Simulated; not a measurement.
Monolayer Zr₂NO₂ (M2XT2 MXene (fcc sites)-type, P-3m1 in the vacuum cell, 5 atoms) under equal strain ε along x and y, atoms relaxed, the unnamed program at the r²SCAN+D4 level (PAW). Strained cells keep size and symmetry, so buckling is not allowed; words on stability below refer to the unstrained layer.

```
ε (%)  tension xx (N/m)
-----  ----------------
-4               -15.82
-2                -7.33
0                  0.00
2                     ?
4                 11.45
```

**Question.** Fit the shown tensions and predict the withheld one.

**Answer.** A parabola gives σ = 0.01 + 340.8ε + (-1373)ε² N/m, whose slope estimates C11 + C12. At ε = 0.02 that is 6.28 N/m. The run itself gave 6.29 N/m.

The layer was typed in or built on a layer type; whether it exists free-standing was not checked. The cell was relaxed with r²SCAN+D4 under the symmetry of its start; its stability against distortions is not shown here. The workflow began spin-polarised and lost its moments.

Potentials: the later of the program's two PAW sets.
